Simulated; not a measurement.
A distorted cell of ZrN (rock salt):

```
CELL_PARAMETERS angstrom
      0.00000     2.29307     2.29307
      2.29307     0.00000     2.29307
      2.29307     2.29307     0.00000
ATOMIC_POSITIONS crystal
  N  0.00000 0.00000 0.04255
  Zr 0.50000 0.50000 0.50000
```

All values below come from r2SCAN (plane waves to 500 eV, PAW, scalar-relativistic). k mesh 14×14×14 (Γ-centred), Fermi-Dirac smearing 0.05 eV. E stands for the smeared free energy. Compression counts positive. With partly filled bands, energies and forces of such displacements shift with the k mesh and the smearing. ZrN is run without spin polarisation. ZrN was relaxed with its symmetry unable to fall.

What forces act on the atoms (eV/Å, Cartesian)?


| atom | Fx | Fy | Fz |
|---|---|---|---|
| N1 | -1.008 | -1.008 | 0.000 |
| Zr2 | 1.008 | 1.008 | 0.000 |

Give the stress tensor in GPa and the pressure.


```
    3.2     -0.6      0.0
   -0.6      3.2      0.0
    0.0      0.0      0.3
```
The pressure, a third of the trace, is 2.2 GPa.

In it atom 1 sits (0.098, 0.098, 0.000) Å away from its relaxed site. What is its energy relative to the relaxed cell?

99 meV/cell.

(A displaced cell: forces are minus the slopes of the energy, force constants its curvatures, and phonons follow from these.)
